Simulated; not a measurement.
Cu3N (ReO3 type, space group Pm-3m)

```yaml
crystal:
  lattice:
    - [7.65373, 0.00000, 0.00000]
    - [3.82686, 3.82686, 0.00000]
    - [0.00000, 0.00000, 3.82686]
  atoms:
    - { symbol: N, position: [0.00000, 0.00000, 0.00000] }
    - { symbol: N, position: [0.50000, 0.00000, 0.00000] }
    - { symbol: Cu, position: [0.25000, 0.00000, 0.00000] }
    - { symbol: Cu, position: [0.75000, 0.00000, 0.00000] }
    - { symbol: Cu, position: [0.00000, 0.00000, 0.50000] }
    - { symbol: Cu, position: [0.50000, 0.00000, 0.50000] }
    - { symbol: Cu, position: [0.75000, 0.50000, 0.00000] }
    - { symbol: Cu, position: [0.25000, 0.50000, 0.00000] }
```

The atoms are displaced by Q × the pattern below (from a DFPT mode at M = (0.5, 0.5, 0.0), largest move 1; Q in Å), at fixed cell. (q is in reciprocal vectors of the primitive cell; the cell shown is doubled to hold the pattern.)

```
atom       x       y      z
----  ------  ------  -----
Cu3    0.000   1.000  0.000
Cu4    0.000  -1.000  0.000
Cu7    1.000   0.000  0.000
Cu8   -1.000   0.000  0.000
```

Atoms not listed stay in place.

Calculation: PBE (plane waves to 420 eV, PAW, scalar-relativistic). k mesh 9×9×9 (Γ-centred), Fermi-Dirac smearing 0.05 eV. E stands for the smeared free energy. Cu3N is run without spin polarisation. Cu3N was relaxed with its symmetry unable to fall. The zero of ΔE is the undisplaced structure.

| Q (Å) | ΔE (meV/cell) |
|---|---|
| -0.180 | 323 |
| -0.150 | 218 |
| -0.120 | 136 |
| -0.090 | 75 |
| -0.060 | withheld |
| -0.030 | 8 |
| 0.000 | 0 |
| 0.030 | 8 |
| 0.060 | withheld |
| 0.090 | 75 |
| 0.120 | 136 |
| 0.150 | 218 |
| 0.180 | 323 |

Fit an even polynomial form (powers 2, 4) to the given rows and predict ΔE at Q = 0.060.

Least squares on the 11 given rows: ΔE = (9030)·Q² + (29020)·Q⁴, in meV/cell with Q in Å; root-mean-square residual 0.1 meV/cell. At 0.060 the fit gives 33 meV/cell; the calculation gives 33 meV/cell, the same to the digits shown. The quadratic term alone would give 33 meV/cell.

(For displaced atoms, the force is minus the slope of the energy, and its curvature is a force constant, which sets phonon frequencies.)
